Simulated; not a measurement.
An input:

Input:
```yaml
crystal:
  lattice:
    - [0.0, 2.8173191925, 2.8173191925]
    - [2.8173191925, 0.0, 2.8173191925]
    - [2.8173191925, 2.8173191925, 0.0]
  atoms:
    - { symbol: Ca, position: [0.0, 0.0, 0.0] }
    - { symbol: S, position: [0.5, 0.5, 0.5] }
kpoints:
  mp_grid: { grid: [9, 9, 9] }
basis: { xc_grid: 2 }
hamiltonian:
  xc: pbesol
  pseudopotentials: { kind: paw }
scf:
  occupations: { method: gaussian, width: 0.01 }
relax:
  f_tol: 0.002
  max_steps: 60
  cell: { stress_tol: 0.008 }
output: { eigenvalues: true }
```

Question: How many symmetry operations and irreducible k-points will the run report?

Answer: 48 operations, 35 of 729 k-points.

Question: With a cutoff of 420 eV, how many plane waves at Γ?

Answer: 893.

It took around 6 core-seconds (rough) on shared server cores.

Space group Fm-3m (rock salt). The PBEsol relaxation kept the symmetry of its start.

Potentials: the later of the program's two PAW sets.

The program is a plane-wave DFT code.
